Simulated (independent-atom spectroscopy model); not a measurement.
Simulated ion backscattering from a thin film (Rutherford cross sections with L'Ecuyer screening, mean atomic weights, no energy loss or resonances); ideal resolution, and atoms about as light as the ion give no peak. Conditions: 2 MeV ⁴He ions, scattering angle 170°.

Question: Which composition gives this spectrum?

```
energy (keV)  relative intensity
        1722                84.0
        1786               100.0
```

In this model the signal per atom, relative to the largest, is 0.630 for the peak at 1722, 1.00 for the peak at 1786.

A. CePd
B. Ce₃Pd₄
C. CePd₅
D. Ce₇Pd₃

Answer: B. Assignments: 1722 Pd, 1786 Ce. Intensity over signal per atom gives Pd 84.0/0.630 ≈ 130, Ce 100.0/1.00 ≈ 100, in the ratio 4 : 3.
